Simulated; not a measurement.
AlH3:
```yaml
crystal:
  lattice:
    - [2.17197, 1.25399, 3.92429]
    - [-2.17197, 1.25399, 3.92429]
    - [0.00000, -2.50798, 3.92429]
  atoms:
    - { symbol: Al, position: [0.50000, 0.50000, 0.50000] }
    - { symbol: Al, position: [0.00000, 0.00000, 0.00000] }
    - { symbol: H, position: [0.40264, 0.75000, 0.09736] }
    - { symbol: H, position: [0.59736, 0.25000, 0.90264] }
    - { symbol: H, position: [0.09736, 0.40264, 0.75000] }
    - { symbol: H, position: [0.90264, 0.59736, 0.25000] }
    - { symbol: H, position: [0.75000, 0.09736, 0.40264] }
    - { symbol: H, position: [0.25000, 0.90264, 0.59736] }
```

Cartesian axes are those of the cell as given.

**Question.** Give the high-frequency dielectric tensor and the Born effective charge tensors of the independent atoms from DFPT, PBEsol in a plane-wave PAW code.

**Answer.** 
ε∞:
```
4.96  0.00  0.00
0.00  4.96  0.00
0.00  0.00  5.17
```
Z* of atom 1 (Al), rows: field, columns: displacement, in e:
```
 2.61  -0.51   0.00
 0.51   2.61   0.00
 0.00   0.00   2.81
```
Z* of atom 3 (H), rows: field, columns: displacement, in e:
```
-0.98   0.20  -0.33
 0.20  -0.75   0.19
-0.33   0.19  -0.94
```

Space group R-3c. The workflow started from a Materials Project entry (that database holds measured and hypothetical structures alike); the Crystallography Open Database files this formula in space group No. 167, but the cells were not matched. Its standing as an ambient phase is unchecked. The cell was relaxed with PBEsol under the symmetry of its start; its stability against distortions is not shown here.

Potentials: the later of the program's two PAW sets.
